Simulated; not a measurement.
Computed properties of InP

InP:
```
CELL_PARAMETERS angstrom
      4.20660     0.00000     0.00000
     -2.10330     3.64302     0.00000
      0.00000     0.00000     6.90240
ATOMIC_POSITIONS crystal
  In 0.66667 0.33333 0.50014
  In 0.33333 0.66667 0.00014
  P  0.66667 0.33333 0.87486
  P  0.33333 0.66667 0.37486
```

Space group P6_3mc (No. 186), wurtzite; conventional cell a = 4.2066 Å, b = 4.2066 Å, c = 6.9024 Å, α = 90.00°, β = 90.00°, γ = 120.00°.

Method: PBE (plane waves, PAW). The cell and atoms are relaxed at this level. Other levels are named where they apply.

Cell and energy:

```json
{
 "volume_per_atom": "26.44 Å³",
 "density": "4.58 g/cm³",
 "Formation energy from the elements (no fitted shifts)": "-23 kJ/mol of atoms"
}
```

Electronic structure:

```json
{
  "band_gap": "0.50 eV (direct)",
  "valence_band_maximum": "at Γ",
  "conduction_band_minimum": "at Γ",
  "electron_effective_mass": "0.042, 0.044, 0.044 mₑ (principal values)",
  "Hole effective mass, band 1 of 2 at the edge": "1.1 along x, 1.1 along z (mₑ)",
  "Hole effective mass, band 2 of 2 at the edge": "0.044 along x, 1.1 along z (mₑ)"
}
```

Mechanics:

```json
{
 "Bulk modulus (Birch–Murnaghan fit)": "59.2 GPa",
 "Pressure derivative B′": "4.7"
}
```

The workflow started from a Materials Project entry (that database holds measured and hypothetical structures alike); the Crystallography Open Database copy checked does not list it. It is not the phase usual at ambient conditions (space group No. 216). Symmetry was held in the PBE relaxation; whether a distortion lowers the energy is not shown. The references are the lowest solids computed at this level, not always the standard phases. Spin–orbit coupling is left out wherever it is not named.

Potentials: the later of the program's two PAW sets.
